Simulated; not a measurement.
Relaxed Al₂Cu (Al2Cu type, space group I4/mcm):

```yaml
crystal:
  lattice:
    - [-3.00102, 3.00102, 2.40723]
    - [3.00102, -3.00102, 2.40723]
    - [3.00102, 3.00102, -2.40723]
  atoms:
    - { symbol: Al, position: [0.65893, 0.15893, 0.81786] }
    - { symbol: Al, position: [0.84107, 0.65893, 0.50000] }
    - { symbol: Al, position: [0.15893, 0.34107, 0.50000] }
    - { symbol: Al, position: [0.34107, 0.84107, 0.18214] }
    - { symbol: Cu, position: [0.25000, 0.25000, 0.00000] }
    - { symbol: Cu, position: [0.75000, 0.75000, 0.00000] }
```

In each cell atom 1 (Al, nearest neighbour Cu at 2.559 Å; its periodic images, 4.8 Å or more away, move with it) moves by s·(0.707, 0.707, 0.000) (along Cartesian [110]), the rest being held.

The numbers are results of PBEsol (plane waves to 420 eV, PAW, scalar-relativistic), not measurements. k mesh 10×10×10 (Γ-centred), Fermi-Dirac smearing 0.05 eV. E stands for the smeared free energy. With partly filled bands, energies and forces of such displacements shift with the k mesh and the smearing. Al2Cu is run without spin polarisation. Al2Cu was relaxed with its symmetry unable to fall. The PAW data are the program's earlier set. The zero of ΔE is the undisplaced structure. The last digit holds for this mesh only.

```tsv
s (Å)	ΔE (meV/cell)
-0.260	210.7
-0.208	129.3
-0.156	70.1
-0.104	30.3
-0.052	7.7
0.000	0.0
0.052	5.6
0.104	22.8
0.156	withheld
0.208	86.7
0.260	130.7
```

Fit a polynomial form (powers 2, 3, 4) to the given rows and predict ΔE at s = 0.156.

Least squares on the 10 given rows: ΔE = (2466)·s² + (-2302)·s³ + (866.5)·s⁴, in meV/cell with s in Å; root-mean-square residual 0.76 meV/cell. At 0.156 the fit gives 51.8 meV/cell; the calculation gives 50.3 meV/cell, so the interpolation is off by 1.5 (+3.0 %). The quadratic term alone would give 60.0 meV/cell. The form has no linear term, though the data hold a small one: the cell was relaxed on a 12×12×12 mesh, and on the 10×10×10 mesh used here the undisplaced atom keeps a force of 0.015 eV/Å along +[110]. Misfits of this size are thus partly an effect of the mesh.

(A displaced cell: forces are minus the slopes of the energy, force constants its curvatures, and phonons follow from these.)
